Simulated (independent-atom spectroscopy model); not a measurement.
# Cs₃Zr₂I₉: ion backscattering

Material: Cs₃Zr₂I₉, density 4.567 g/cm³ (from a DFT-relaxed cell). Calculated for a thin film: kinematic factor at the mean atomic weight, Rutherford cross section in the laboratory frame with L'Ecuyer screening, area = atoms × cross section. Energy loss, isotope splitting and nuclear resonances are left out, resolution is ideal, and atoms about as light as the ion give no peak.

Conditions: 1.5 MeV ⁴He ions, scattering angle 170°.

```
energy (keV)  assignment  relative intensity  kinematic factor  cross section (b/sr)
        1260          Zr                12.7            0.8401                  3.69
        1323           I               100.0            0.8823                  6.47
        1331          Cs                35.9            0.8873                  6.96
```

Question: How do the shares of the listed intensity compare with the atomic fractions?

Answer: I: 67.3 % of the intensity, 64.3 % of the atoms; Cs: 24.2 % of the intensity, 21.4 % of the atoms; Zr: 8.5 % of the intensity, 14.3 % of the atoms. The Rutherford cross section grows roughly as Z².
